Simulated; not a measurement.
ZrSi2 (Cmcm), relaxed and computed with several functionals (plane waves, PAW).

```csv
functional,a (Å),c (Å),V (Å³/atom),ΔH_f (eV/atom)
PBE,3.706,3.677,16.80,-0.67
PBEsol,3.674,3.656,16.31,-0.76
r²SCAN,[?],[?],[?],[?]
```

### Question
Complete the blanks.

### Answer

- r²SCAN, a (Å): 3.690
- r²SCAN, c (Å): 3.665
- r²SCAN, V (Å³/atom): 16.75
- r²SCAN, ΔH_f (eV/atom): -0.66

All cells were relaxed under the symmetry of their starts (and spin orders); stability against distortions was not tested throughout. Rows with no word on spin ran without spin polarisation. Scalar-relativistic: spin–orbit coupling is off unless named, which matters more the heavier the elements.

Potentials: the later of the program's two PAW sets.

The program is a plane-wave DFT code.

Formation energies count from the lowest solids of the elements computed at the same level, not from gases.
